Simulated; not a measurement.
Input:

Input:
```yaml
crystal:
  lattice:
    - [2.8222073347, 0.0, 0.0]
    - [-1.4111036674, 2.4441032466, 0.0]
    - [0.0, 0.0, 37.0]
  periodic: [true, true, false]
  atoms:
    - { symbol: O, position: [0.0, 0.0, 0.4290142316] }
    - { symbol: W, position: [0.6666666667, 0.3333333333, 0.4622284464] }
    - { symbol: C, position: [0.0, 0.0, 0.5] }
    - { symbol: W, position: [0.3333333333, 0.6666666667, 0.5377715536] }
    - { symbol: O, position: [0.0, 0.0, 0.5709857684] }
kpoints:
  mp_grid: { grid: [24, 24, 1] }
basis: { xc_grid: 2 }
hamiltonian:
  xc: pbe
  pseudopotentials: { kind: paw }
scf:
  occupations: { method: gaussian, width: 0.05 }
relax:
  f_tol: 0.005
  max_steps: 150
output:
  eigenvalues: true
  stress: true
  write_potential: true
  volumetric_format: []
```

Output (shortened):

```
WARN output.stress: scf.convergence.dr2_threshold = 2.5e-8 eV (the default of a walk held to its f_tol) is looser than the 5e-10 eV advised for a printed …
Relaxation: its limit of steps is 150 (relax.max_steps)
Pseudopotentials: kind: paw
Pseudopotential: O, paw, valence charge 6
Pseudopotential: W, paw, valence charge 14
Pseudopotential: C, paw, valence charge 4
Functional definition: PBE
Crystal: 5 atoms, lattice volume = 255.217 Å³
Basis set: ecut = 420 eV, 5031 PW (Γ), exchange–correlation on 40×40×500 points (8 copies of the dense FFT grid, shifted against one another)
Bands: 27, of which v1, the nominal top of the filled ones, is band 22 counted from 1 (21 counted from 0)
Symmetry: 12 space group operations
Space group: P-3m1 (ITA 164), of the structure as read, at distance tolerance 6.3e-5 Å
k-points: 61 of 576
Initial wavefunctions: pseudopotential atomic-orbital guess
Eigensolver: davidson
Functional: x = pbe(κ = 0.804, μ = 0.2195149727645171), c = pbe(β = 0.06672455060314922)
all-band conjugate gradients solve this SCF's bands
SCF 1 converged in 8 iterations: F = -22155.840970 eV  dr2 = 3.73e-7
relax step   1: F+E_penalty+E_count = -22155.84097047 eV  Δ(F+E_penalty+E_count) = +0.000e0 eV  max|allowed force component| = 4.650e-1 eV/Å  Δτ_max = 0.0000 Å  (8 SCF iters, dr2 threshold 6.25e-7 eV, accepted)
density extrapolation: transplant  |δρ|_rms = 3.034e-2 e/Å³  SAD shift = 3.182e-2 e/Å³
Crystal: 5 atoms, lattice volume = 255.217 Å³
Initial density: handed on by an earlier stage of this run
Initial wavefunctions: those handed on with the density
SCF 2 converged in 6 iterations: F = -22155.851288 eV  dr2 = 2.01e-6
  Residual-converged pass: ⟨swp⟩=1.1  Hψ=1897  notcnv=0  max |occ|·‖R‖ = 7.1e-9 eV (tolerance 1.0e-8 eV)  dr2=2.01e-6  dr2_onsite=1.09e-7  max |Δocc| = 1.5e-13
relax step   2: F+E_penalty+E_count = -22155.85128778 eV  Δ(F+E_penalty+E_count) = -1.032e-2 eV  max|allowed force component| = 1.273e-1 eV/Å  Δτ_max = 0.0397 Å  (6 SCF iters, dr2 threshold 1.35e-5 eV, accepted)
density extrapolation: transplant  |δρ|_rms = 3.010e-2 e/Å³  SAD shift = 9.581e-3 e/Å³
Crystal: 5 atoms, lattice volume = 255.217 Å³
SCF 3 converged in 6 iterations: F = -22155.853151 eV  dr2 = 2.79e-7
  Residual-converged pass: ⟨swp⟩=1.0  Hψ=1891  notcnv=0  max |occ|·‖R‖ = 7.0e-9 eV (tolerance 1.0e-8 eV)  dr2=2.79e-7  dr2_onsite=1.00e-8  max |Δocc| = 1.0e-10
relax step   3: F+E_penalty+E_count = -22155.85315133 eV  Δ(F+E_penalty+E_count) = -1.864e-3 eV  max|allowed force component| = 9.383e-3 eV/Å  Δτ_max = 0.0106 Å  (6 SCF iters, dr2 threshold 1.01e-6 eV, accepted)
density extrapolation: transplant  |δρ|_rms = 3.015e-2 e/Å³  SAD shift = 1.350e-4 e/Å³
Crystal: 5 atoms, lattice volume = 255.217 Å³
SCF 4 converged in 5 iterations: F = -22155.853153 eV  dr2 = 1.52e-9
relax step   4: F+E_penalty+E_count = -22155.85315335 eV  Δ(F+E_penalty+E_count) = -2.027e-6 eV  max|allowed force component| = 7.024e-4 eV/Å  Δτ_max = 0.0002 Å  (5 SCF iters, accepted)
WARN: The output density's exchange-correlation potential varies sharply where the density is thin …
SCF converged after 5 iterations
Stability not checked: this state was not tested for a lower state beside it, because too few of the mixer's solves of this state at the end of the SCF gave a …
Free energy (F): -22155.853153 eV
Harris-Foulkes:  -22155.853153 eV  (|F-HF|=5.31e-10)
Internal energy: -22155.852941 eV  (E = F + TS)
E sigma→0 (E₀):  -22155.853047 eV
Entropy (-TS):   -0.000213 eV (-0.043 meV/atom)
Fermi energy:    -6.948403 eV
--- Per-component energies (eV) ---
  E_band       = -1269.627922
  E_kinetic    = 1348.444299
  E_local      = -182915.413658  (includes V_loc(G=0)·N_el)
  E_nonlocal   = 120.749797
  E_hartree    = 90616.377319
  E_xc         = -732.427131
  E_vxc        = -729.305529  (∫ρ·V_xc dr)
  E_paw        = -17539.223048  (= ΣΔE_a)
  E_vpaw       = -326.863097  (= ΣTr[D̂ρ^β])
  E_aug_tail   = 0.004684  (compensation charges beyond the density's cutoff)
  E_ewald      = 86945.634798
  E_smearing   = -0.000213  (= −TS)
  E_closure    =  0.000000  (closes the sum)
  Σ components = -22155.853153   (vs F -22155.853153, Δ=0.00e0)
--- Forces (eV/Å), atoms counted from 1 ---
  atom   1  O      0.00000000     0.00000000    -0.00067007
  atom   2  W      0.00000000     0.00000000     0.00070239
  atom   3  C      0.00000000     0.00000000     0.00000000
  atom   4  W      0.00000000     0.00000000    -0.00070239
  atom   5  O      0.00000000     0.00000000     0.00067007
  max |Σ_I F_I| component: 4.63e-18 eV/Å
--- 2D stress c σ (N/m, compression-positive) ---
       12.870043       0.000000       0.000000
        0.000000      12.870043       0.000000
        0.000000       0.000000       0.000000
  P = ½ c Tr σ = 12.8700 N/m
  The stress holds the Pulay correction. Without it, at fixed plane waves: P = 12.4074 N/m
  The stress includes an estimate of the error left by incomplete SCF convergence (largest component 0.0004 N/m; it does not cover the PAW one-centre terms).
--- Band table (eV; the first three rows and the last of 61) ---
  k-point 0: bands = ["-81.6323", "-81.6225", "-46.1716", "-45.9452", "-45.4242", "-45.4242", "-45.4139", "-45.4139", "-26.6015", "-26.4455", "-20.3340", "-15.5004", "-13.2164", "-11.7879", "-11.7879", "-11.6789", "-11.6789", "-9.6656", "-9.6656", "-9.3784", …
  k-point 1: bands = ["-81.6308", "-81.6211", "-46.1671", "-45.9426", "-45.4441", "-45.4337", "-45.4289", "-45.4177", "-26.5820", "-26.4316", "-20.3192", "-15.4510", "-13.1917", "-11.8411", "-11.7564", "-11.7547", "-11.6617", "-9.7528", "-9.7131", "-9.3731", …
  k-point 2: bands = ["-81.6264", "-81.6169", "-46.1538", "-45.9352", "-45.5021", "-45.4912", "-45.4427", "-45.4292", "-26.5262", "-26.3917", "-20.2747", "-15.3075", "-13.1290", "-11.9797", "-11.9528", "-11.6693", "-11.6140", "-10.0139", "-9.8399", "-9.3644", …
  k-point 60: bands = ["-81.5298", "-81.5298", "-46.2629", "-46.2124", "-46.1332", "-46.1332", "-45.8003", "-45.8003", "-25.7252", "-25.7110", "-18.3793", "-14.4016", "-14.4016", "-12.9287", "-12.6597", "-12.6597", "-11.3838", "-11.2358", "-11.2358", …
  band table: 27 of 27 bands, residual norms ≤ 1.0e-3 eV
--- Relaxed structure (4 steps of the walk, 4 accepted, 0 SCFs on fresh bases) ---
  F+E_penalty+E_count = -22155.85315335 eV   max|allowed force component| = 7.024e-4 eV/Å
  cell:  # Å, volume = 255.2173 Å³
    - [2.8222073347017482, 2.8867577278897957e-11, 0.0]
    - [-1.4111036673758741, 2.444103246584052, 0.0]
    - [0.0, 0.0, 37.0]
  atoms:
    - { symbol: O, position: [4.408109344006704e-19, 2.204054672042388e-19, 0.42822740106137175] }
    - { symbol: W, position: [0.6666666666666667, 0.3333333333333333, 0.46190023228655863] }
    - { symbol: C, position: [0.0, 0.0, 0.5] }
    - { symbol: W, position: [0.3333333333333333, 0.6666666666666667, 0.5380997677134414] }
    - { symbol: O, position: [-4.408109344006652e-19, -2.204054672042387e-19, 0.5717725989386283] }
```

Cost: roughly 70 core-seconds on shared cores.

This run is a variant of the relaxed cell: strain -2 % along x, -2 % along y, atoms relaxed.

The layer was typed in or built on a layer type; whether it exists free-standing was not checked. The strained cell keeps its size and symmetry.

Potentials: the later of the program's two PAW sets.

The program is a plane-wave DFT code.
